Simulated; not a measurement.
## What settings do to one calculation: Zn started on a Si site in chalcopyrite MgSiP2, 16 atoms, charge 0

unnamed code (PAW, plane waves), atoms fixed. The base input:

```yaml
crystal:
  lattice:
    - [5.732952, -0.000035, -0.000007]
    - [-0.000035, 5.732952, -0.000007]
    - [-0.000012, -0.000012, 10.082218]
  atoms:
    - { symbol: Mg, position: [0.003661, 0.995162, 0.993205] }
    - { symbol: Mg, position: [0.009971, 0.504076, 0.251713] }
    - { symbol: Mg, position: [0.515148, 0.995564, 0.748299] }
    - { symbol: Mg, position: [0.513989, 0.503968, 0.502145] }
    - { symbol: Si, position: [0.014129, 0.023348, 0.505943] }
    - { symbol: Si, position: [0.506980, 0.506095, 0.015750] }
    - { symbol: Si, position: [0.005084, 0.501802, 0.748853] }
    - { symbol: Zn, position: [0.491894, 0.018286, 0.261205] }
    - { symbol: P, position: [0.284115, 0.256122, 0.129956] }
    - { symbol: P, position: [0.198780, 0.266842, 0.622090] }
    - { symbol: P, position: [0.723310, 0.763283, 0.121462] }
    - { symbol: P, position: [0.724448, 0.188216, 0.370460] }
    - { symbol: P, position: [0.261297, 0.779571, 0.384291] }
    - { symbol: P, position: [0.250378, 0.728764, 0.864357] }
    - { symbol: P, position: [0.800073, 0.725749, 0.608472] }
    - { symbol: P, position: [0.739284, 0.275242, 0.875411] }
kpoints:
  mp_grid: { grid: [2, 2, 2], shift: [0.5, 0.5, 0.5] }
hamiltonian:
  xc: pbesol
scf:
  occupations: { method: fermi_dirac, width: 0.01 }
output:
  forces: true
  eigenvalues: true
  stress: true
  populations: true
```

Command:

```sh
dft run in.yaml --threads 8 --pin off --max-ram 13300MiB --runs-dir r --events-out ev --progress --plain
```

It converged in 10 iterations and 1 s of wall time on 8 threads of an EPYC 9R45 processor, on a host shared with other runs; peak host memory 0.81 GiB; largest force component 3.90 eV/Å, pressure 2.08 GPa. The cutoff was the default, 420 eV. The base isn't a converged reference: it has few k points, and its atoms are unrelaxed. Each run below changes the keys shown and caps the iterations.

| run | changed | ending | iterations | free energy less the base (meV per atom) | rms change of forces (eV/Å) | change of pressure (GPa) | wall time (s, shared host) |
| --- | --- | --- | --- | --- | --- | --- | --- |
| 1 | mixing algorithm anderson, xc pbe0, n_extra_bands 60, max_iter 90 | converged | 30 | other zero | 0.314 | 0.54 | 47 CPU |
| 2 | initial_magnetization 8, max_iter 6 | not converged | – | – | – | – | – |
| 3 | n_extra_bands 60, max_iter 100 | converged | 10 | 0.0 | 0.000 | 0.00 | 1.1 CPU |
| 4 | initial_magnetization 2, dispersion rvv10, max_iter 50 | refused | – | – | – | – | – |
| 5 | accuracy high, max_iter 100 | converged | 14 | 0.0 | 0.000 | 0.00 | 1 CPU |
| 6 | max_iter 2, dr2_threshold 1e-05, dispersion rvv10 | refused | – | – | – | – | – |
| 7 | max_iter 9, occupations gaussian, k points the single k point (½, ½, ½) | not converged | – | – | – | – | – |
| 8 | mixing beta 0.6, max_iter 50, total_charge -2 | converged | 10 | other zero | 0.420 | -1.67 | 0.9 CPU |

«Other zero»: another functional, charge or dispersion term moves the zero of energy, so the difference says nothing of accuracy.

Runs with exact exchange count the iterations of all their loops.

**Question.** Which changes leave the result alone, and which of the same physical model moves the forces most?

**Answer.** The forces move by under 0.002 eV/Å in runs 3, 5. Among the runs with the same functional, charge and dispersion term, none moves them by over 0.01 eV/Å.

**Question.** Why did some runs give no result?

**Answer.** - run 2: did not converge after 6 iterations: onsite_residual = 1.03e-1 (threshold 1.00e-7), under the density mixer `msr1`, which `scf.mixing.algorithm: auto` chose by the deck's other keys (type `scf.mixing.algorithm: msr1` to keep it);
- run 4: inconsistent input (hamiltonian.dispersion, hamiltonian.xc): `dispersion: rvv10` has no transferable b for PBE exchange — Sabatini et al. (2013) fitted b=6.3 to rPW86, and the PBE refits of Peng & Perdew (2017) are task-dependent (b=6.6 S22 / b=10.0 layered). …
- run 6: inconsistent input (hamiltonian.dispersion, hamiltonian.xc): `dispersion: rvv10` has no transferable b for PBE exchange — Sabatini et al. (2013) fitted b=6.3 to rPW86, and the PBE refits of Peng & Perdew (2017) are task-dependent (b=6.6 S22 / b=10.0 layered). …
- run 7: did not converge after 9 iterations: dr2 = 8.82e-3 (threshold 1.00e-7), under the density mixer `msr1`, which `scf.mixing.algorithm: auto` chose by the deck's other keys (type `scf.mixing.algorithm: msr1` to keep it);
